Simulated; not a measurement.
Nb₂O₅:
```
CELL_PARAMETERS angstrom
      6.39280     2.44336     0.00000
     -6.39280     2.44336     0.00000
     -1.37768     0.00000     5.37896
ATOMIC_POSITIONS crystal
  Nb 0.10079 0.38205 0.24566
  Nb 0.89921 0.61795 0.75434
  Nb 0.38205 0.10079 0.25434
  Nb 0.61795 0.89921 0.74566
  O  0.13524 0.72397 0.12798
  O  0.86476 0.27603 0.87202
  O  0.72397 0.13524 0.37202
  O  0.27603 0.86476 0.62798
  O  0.89421 0.89421 0.75000
  O  0.10579 0.10579 0.25000
  O  0.55862 0.33725 0.97653
  O  0.44138 0.66275 0.02347
  O  0.33725 0.55862 0.52347
  O  0.66275 0.44138 0.47653
```

x, y and z are the axes in which the lattice vectors are written.

Question: Give the high-frequency dielectric tensor and the Born effective charge tensors of the independent atoms from DFPT, PBEsol in a plane-wave PAW code.

Answer: 
ε∞:
```
 6.75   0.00  -0.71
 0.00   6.13   0.00
-0.71   0.00   5.94
```
Z* of atom 1 (Nb), rows: field, columns: displacement, in e:
```
 7.81  -0.39  -0.89
 0.67   7.14   0.34
-0.99  -0.67   6.68
```
Z* of atom 5 (O), rows: field, columns: displacement, in e:
```
-3.17   1.83   0.04
 1.54  -3.57  -1.43
 0.32  -0.96  -2.50
```
Z* of atom 9 (O), rows: field, columns: displacement, in e:
```
-6.75   0.00   0.05
 0.00  -1.32   0.00
 0.16   0.00  -1.05
```
Z* of atom 11 (O), rows: field, columns: displacement, in e:
```
-1.26  -0.79   0.83
-0.44  -2.91   1.99
 0.59   2.39  -3.66
```

Space group C2/c. The workflow started from a Materials Project entry (that database holds measured and hypothetical structures alike); the Crystallography Open Database files this formula in space group No. 15, but the cells were not matched. Whether it is the stable phase at ambient conditions was not checked. The PBEsol relaxation kept the symmetry of its start; its stability against distortions is not shown here. No spin polarisation was allowed. Scalar-relativistic: spin–orbit coupling is off unless named, which matters more the heavier the elements.

Potentials: the earlier of the program's two PAW sets. The files were generated under PBE; for other functionals the program regenerates the frozen cores, and for LDA and PBEsol the local potential too.
